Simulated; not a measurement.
ZnGeP2 (chalcopyrite)

```
CELL_PARAMETERS angstrom
     -2.71208     2.71208     5.35482
      2.71208    -2.71208     5.35482
      2.71208     2.71208    -5.35482
ATOMIC_POSITIONS crystal
  Zn 0.75000 0.25000 0.50000
  Zn 0.00000 0.00000 0.00000
  Ge 0.25000 0.75000 0.50000
  Ge 0.50000 0.50000 0.00000
  P  0.12664 0.12500 0.50164
  P  0.62336 0.62500 0.49836
  P  0.37500 0.87336 0.99836
  P  0.87500 0.37664 0.00164
```

This relaxed cell (volume V₀) is scaled evenly in all directions, its shape held. The atoms relax within the cell's symmetry.

Computed with PBEsol (plane waves to 420 eV, PAW, scalar-relativistic). k mesh 9×9×9 (Γ-centred), Fermi-Dirac smearing 0.05 eV. Energies are smeared free energies. Stress and pressure are positive under compression. With the shape held, the modulus is that of even scaling; a crystal free to change shape is softer. Relaxed ZnGeP2 has the space group of a phase filed in the COD or a table of measured cells, and wasn't matched to it further. The PAW data are the program's earlier set. ZnGeP2 was relaxed with its symmetry unable to fall. The zero of ΔE is the relaxed starting cell.

| V (Å³/atom) | ΔE (meV/atom) |
|---|---|
| 17.724 | 62.2 |
| 18.216 | 33.3 |
| 18.709 | 14.1 |
| 19.201 | 3.4 |
| 19.693 | 0.0 |
| 20.186 | 3.0 |
| 20.678 | withheld |
| 21.170 | 25.1 |
| 21.663 | 42.8 |

### Question
Fit a third-order Birch-Murnaghan form (E₀, V₀, B₀, B₀′ free) to the given rows and predict ΔE at V = 20.678.

### Answer
Least squares on the 8 given rows: ΔE = E₀ + (9V₀B₀/16)·y²·[2 + (B₀′ − 4)y], y = (V₀/V)^(2/3) − 1, with V₀ = 19.696 Å³/atom, B₀ = 83.17 GPa (160.2 GPa = 1 eV/Å³; the term in eV is multiplied by 1000), B₀′ = 4.51, E₀ = 0.00 meV/atom; root-mean-square residual 0.02 meV/atom. At 20.678 the fit gives 11.6 meV/atom; the calculation gives 11.7 meV/atom, so the interpolation is off by -0.1 (-0.9 %). For the pressure the fit gives -3.6 GPa against the computed -3.6 GPa.

(Under strain, the slope of the energy per volume gives the stress and its curvature an elastic modulus.)
